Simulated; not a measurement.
Ir:
```
CELL_PARAMETERS angstrom
      2.56253     0.00000     0.00000
     -1.28126     2.21921     0.00000
      0.00000     0.00000    26.00000
ATOMIC_POSITIONS crystal
  Ir 0.00000 0.00000 0.50000
```
The run is spin-polarised; directions of the spins, atom by atom: ↑.
The layer is periodic in x and y and isolated along z.

Relaxed with PBE. Special points in fractions of this cell's reciprocal vectors: Γ (0.000, 0.000, 0.000); M (0.500, 0.000, 0.000); K (0.333, 0.333, 0.000).

Problem. List the band energies nearest the Fermi level at these points for plane-wave PAW PBE.

Solution. In eV from the Fermi level; about four levels below and three above (degenerate sets whole), none deeper than 8.9 eV; … stands for higher levels left out; points with the same levels are listed once.

| k | below | above |
|---|---|---|
| Γ ↑ | -8.23 -2.83 -2.83 -2.58 | 1.00 1.00 1.21 |
| M ↑ | -6.80 -4.21 -0.39 -0.06 | 2.90 3.03 … |
| K ↑ | -3.11 -3.11 -2.79 -2.79 -0.24 | … |
| Γ ↓ | -8.17 -2.72 -2.72 -2.31 | 1.26 1.26 1.29 |
| M ↓ | -6.71 -4.01 -0.06 | 0.18 3.04 3.07 |
| K ↓ | -3.02 -3.02 -2.58 -2.58 | 0.10 … |

Space group P6/mmm (flat triangular-type). The layer was typed in or built on a layer type; whether it exists free-standing was not checked. It is flat by the symmetry kept. Symmetry was held in the PBE relaxation; its stability against distortions is not shown here. The final state is ferromagnetic, the only order run, not a proven ground state. The cell computed holds one magnetic atom, so no antiferromagnetic order was within reach. Spin–orbit coupling is left out wherever it is not named.

Potentials: the later of the program's two PAW sets.
